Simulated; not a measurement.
### Question
CeS (rock salt, Fm-3m) is relaxed without spin polarisation with the unnamed program at the r²SCAN level (PAW). What lattice parameters of the conventional cell result?

### Answer
a = 5.685 Å.

### Question
Is it a metal or does it have a gap at this level?

### Answer
No gap at this level.

The workflow started from a Materials Project entry (that database holds measured and hypothetical structures alike); the Crystallography Open Database files this formula in space group No. 225, but the cells were not matched. Whether it is the stable phase at ambient conditions was not checked. Symmetry was held in the r²SCAN relaxation; whether a distortion lowers the energy is not shown. The run is not spin-polarised, whereas real CeS carries local 4f moments on Ce and orders antiferromagnetically at low temperature, so the cell is that of a non-magnetic state, not of the magnetic ground state. The 4f shell is in the valence. No Hubbard U is applied. Spin–orbit coupling is left out wherever it is not named.

Potentials: the later of the program's two PAW sets.
